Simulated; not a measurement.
A starting guess for Si₂W:

```xyz
6
Lattice="0.0000 4.1072 4.2480 2.3847 0.0000 4.2480 2.3847 4.1072 0.0000" Properties=species:S:1:pos:R:3 pbc="T T T"
Si     2.3847     5.4502     4.2480
Si     2.3847     2.7641     4.2480
Si     3.5770     4.8177     6.3719
Si     3.5770     7.5038     6.3719
W      0.0000     0.0000     0.0000
W      1.1923     2.0536     2.1240
```

**Question.** What pressure and largest force component does the unnamed program at the r²SCAN level (PAW) find here?

**Answer.** -6.2 GPa and 0.18 eV/Å.

**Question.** Cell and atoms are relaxed under the start's symmetry. What changes?

**Answer.** The volume shrinks by 3.7 % and the energy changes by -46 meV/atom; space group Fddd. Structure at the end of this first relaxation, on a coarse k-mesh:
```xyz
6
Lattice="0.0000 3.9262 4.4834 2.2753 0.0000 4.4834 2.2753 3.9262 0.0000" Properties=species:S:1:pos:R:3 pbc="T T T"
Si     2.2753     5.2175     4.4834
Si     2.2753     2.6350     4.4834
Si     3.4130     4.5981     6.7251
Si     3.4130     7.1806     6.7251
W      0.0000     0.0000     0.0000
W      1.1377     1.9631     2.2417
```

A made-up cell: these elements were put on the sites of a structure type; neither database checked (COD, Materials Project) lists it. It is not the phase usual at ambient conditions (space group No. 139). Symmetry was held in the r²SCAN relaxation; its stability against distortions is not shown here. No spin polarisation was allowed. Spin–orbit coupling is left out wherever it is not named.

Potentials: the later of the program's two PAW sets.
